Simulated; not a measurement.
## Settings compared: LaAgBr₂

Launch command:

```bash
dft run input.yaml --threads 1 --pin off --max-ram 2560MiB --backend cpu --events-out ev --progress --plain --runs-dir out
```

The input file (plane waves):

```yaml
crystal:
  lattice:
    - [4.406322, 0.0, 0.0]
    - [0.0, 4.406322, 0.0]
    - [0.0, 0.0, 10.904106]
  atoms:
    - { symbol: Ag, position: [0.75, 0.25, 0.0] }
    - { symbol: Ag, position: [0.25, 0.75, 0.0] }
    - { symbol: La, position: [0.25, 0.25, 0.7651] }
    - { symbol: La, position: [0.75, 0.75, 0.2349] }
    - { symbol: Br, position: [0.25, 0.25, 0.322] }
    - { symbol: Br, position: [0.75, 0.75, 0.678] }
    - { symbol: Br, position: [0.75, 0.25, 0.5] }
    - { symbol: Br, position: [0.25, 0.75, 0.5] }
  symmetry: { tolerance: 0.0003 }
kpoints:
  mp_grid: { grid: [4, 4, 2], shift: [0, 0, 0] }
magnetization:
  spin_polarized: false
scf:
  occupations: { method: cold, width: 0.039 }
hamiltonian:
  pseudopotentials: { kind: paw }
  xc: pbe
basis:
  ecutwfc: 420
output:
  forces: true
  stress: true
  eigenvalues: true
```

Origin of the cell: a known structure type with other elements, at an estimated volume, so it need not be a known compound.

Output of this run (shortened):

```
Pseudopotentials: kind: paw
Pseudopotential: Ag, paw, valence charge 19, recommended cutoff 420 eV (normal), Ag.paw
Pseudopotential: La, paw, valence charge 11, recommended cutoff 420 eV (normal), La.paw
Pseudopotential: Br, paw, valence charge 7, recommended cutoff 420 eV (normal), Br.paw
Functional definition: PBE
  exchange = pbe_x(kappa = kappa, mu = beta*pi^2/3)
  correlation = pbe_c(beta = beta)
Crystal: 8 atoms, lattice volume = 211.711 Å³
Basis set: ecut = 420 eV, 4189 PW (Γ), exchange–correlation on 60×60×150 points (8 copies of the dense FFT grid, shifted against one another)
Bands: 53, of which v1, the nominal top of the filled ones, is band 44 counted from 1 (43 counted from 0)
Symmetry: 16 space group operations
Space group: P4/nmm (ITA 129), of the structure as read, at distance tolerance 1.8e-3 Å
[… 7 lines left out …]
Initial density: superposition of atomic densities (neutral atoms: chi_scale 0, normalization atom), corrected by the library's trained network
Functional: x = pbe(κ = 0.804, μ = 0.219515), c = pbe(β = 0.066725)
SCF iter   1: F=—  HF=-38818.245423 eV  Δρ=5.50e-3  dr2=3.81e-1
SCF iter   2: F=—  HF=-38818.217599 eV  S|Δr|=    0.00e0  Δρ=2.07e-3  dr2=4.12e-2  defer=40
SCF iter   3: F=—  HF=-38818.218301 eV  S|Δr|=    0.00e0  Δρ=1.43e-3  dr2=4.75e-3  defer=40
SCF iter   4: F=—  HF=-38818.218357 eV  S|Δr|=    0.00e0  Δρ=5.86e-4  dr2=1.79e-3  defer=40
SCF iter   5: F=—  HF=-38818.218250 eV  S|Δr|=    0.00e0  Δρ=2.02e-4  dr2=3.77e-4  defer=40
SCF iter   6: F=—  HF=-38818.218218 eV  S|Δr|=    0.00e0  Δρ=5.92e-5  dr2=1.36e-5  defer=40
SCF iter   7: F=—  HF=-38818.218026 eV  S|Δr|=    0.00e0  Δρ=2.39e-5  dr2=2.28e-6  defer=40
SCF iter   8: F=—  HF=-38818.218026 eV  S|Δr|=    0.00e0  Δρ=7.52e-6  dr2=4.05e-7  defer=40
SCF iter   9: F=-38818.218026 eV  HF=-38818.218026 eV  S|Δr|=    0.00e0  Δρ=1.96e-6  dr2=4.04e-8
SCF 1 converged in 9 iterations: F = -38818.218026 eV  dr2 = 4.04e-8
SCF converged after 9 iterations
Stability not checked: this state was not tested for a lower state beside it, because cold or Methfessel-Paxton smearing, or corrected tetrahedra, fill the levels in a way that the test cannot read (fill_not_monotonic; […]
Free energy (F): -38818.218026 eV
Harris-Foulkes:  -38818.218026 eV  (|F-HF|=3.12e-8)
Internal energy: -38818.215829 eV  (E = F + TS)
E sigma→0 (E₀):  -38818.217293 eV
Entropy (-TS):   -0.002197 eV (-0.275 meV/atom)
Fermi energy:    9.928251 eV
--- Per-component energies (eV) ---
  E_band       = -806.425918
  E_kinetic    = 1972.041846
  E_local      = -9711.470641  (includes V_loc(G=0)·N_el)
  E_nonlocal   = 637.083272
  E_hartree    = 4237.270564
  E_xc         = -1703.951487
  E_vxc        = -1176.198661  (∫ρ·V_xc dr)
  E_paw        = -27627.284171  (= ΣΔE_a)
  E_vpaw       = -1002.415512  (= ΣTr[D̂ρ^β])
  E_aug_tail   = 0.000620  (compensation charges beyond the density's cutoff)
  E_ewald      = -6621.905833
  E_smearing   = -0.002197  (= −TS)
  Σ components = -38818.218026   (vs F -38818.218026, Δ=0.00e0)
--- Forces (eV/Å), atoms counted from 1 ---
  atom   1  Ag     0.000000     0.000000    -0.000000
  atom   2  Ag     0.000000     0.000000    -0.000000
  atom   3  La     0.000000     0.000000    -1.344493
  atom   4  La     0.000000     0.000000     1.344493
  atom   5  Br     0.000000     0.000000    -3.553317
  atom   6  Br     0.000000     0.000000     3.553317
  atom   7  Br     0.000000     0.000000     0.000000
  atom   8  Br     0.000000     0.000000    -0.000000
  max |Σ_I F_I| component: 8.33e-17 eV/Å
--- Stress (GPa, compression-positive) ---
        4.907948       0.000000       0.000000
        0.000000       4.907948       0.000000
        0.000000       0.000000      -0.247490
  P = ⅓ Tr σ = 3.1895 GPa (31.895 kbar)
```

The same input was run again with these changes:

1. `scf.convergence.dr2_threshold` default → 1.0e-05
2. `hamiltonian.pseudopotentials` { kind: paw } → { kind: nc }; `scf.lower_state_search` default → "off"; `scf.mixing.preconditioner` default → kerker
3. `hamiltonian.hubbard` default → { sites: [{ species: La, l: f, u_eff: 3.0 }], double_counting: fll }
4. `magnetization` { spin_polarized: false } → { spin_polarized: true, spin_orbit: true }; `hamiltonian.pseudopotentials` { kind: paw } → { kind: nc }; `scf.max_iter` default → 75; typed moments: none

```tsv
run	end	SCF iterations	P (GPa)	max force component (eV/Å)	moment (μB)	ΔE(σ→0) (meV/atom)
base	converged	9	3.19	3.553	–	0
1	converged	7	3.19	3.554	–	0.00
2	converged	14	2.76	3.489	–	–
3	converged	12	3.45	3.509	–	–
4	input refused	0	–	–	–	–
```

Energies are compared only where functional, datasets, charge and starting cell are the same.

Caveats of the base run: no spin-orbit coupling, though heavy elements are present; the k mesh is coarse if the cell is a metal.

Run 1: the SCF threshold is loose for forces.
Run 2: the cutoff lies below the datasets' advice.

Time of the base run: 7.3 s of wall time on 1 CPU thread(s) of a shared host, from the program's own first density.
